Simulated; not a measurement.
CuRhO₂:
```
CuRhO2
1.0
    1.53562     0.88659     5.63830
   -1.53562     0.88659     5.63830
    0.00000    -1.77318     5.63830
Cu Rh O
1 1 2
Cartesian
  0.00000   0.00000   0.00000
  0.00000   0.00000   8.45744
  0.00000   0.00000  15.09394
  0.00000   0.00000   1.82094
```

Cartesian axes are those of the cell as given.

Question: Give the high-frequency dielectric tensor and the Born effective charge tensors of the independent atoms from DFPT, PBEsol in a plane-wave PAW code.

Answer: 
ε∞:
```
12.5  0.00  0.00
0.00  12.5  0.00
0.00  0.00  11.1
```
Z* of atom 1 (Cu), rows: field, columns: displacement, in e:
```
0.27  0.00  0.00
0.00  0.27  0.00
0.00  0.00  1.42
```
Z* of atom 2 (Rh), rows: field, columns: displacement, in e:
```
3.42  0.00  0.00
0.00  3.42  0.00
0.00  0.00  1.20
```
Z* of atom 3 (O), rows: field, columns: displacement, in e:
```
-1.85   0.00   0.00
 0.00  -1.85   0.00
 0.00   0.00  -1.31
```

Static charges for comparison (Bader): Cu1 +0.57, Rh2 +1.26, O3 -0.92 e. Born charges measure polarisation by displacement and can exceed these by far.

Space group R-3m. The workflow started from a Materials Project entry (that database holds measured and hypothetical structures alike); the Crystallography Open Database files this formula in space group No. 166, but the cells were not matched. Its standing as an ambient phase is unchecked. Symmetry was held in the PBEsol relaxation; its stability against distortions is not shown here. The run is not spin-polarised. No Hubbard U is applied. Scalar-relativistic: spin–orbit coupling is off unless named, which matters more the heavier the elements.

Potentials: the later of the program's two PAW sets.
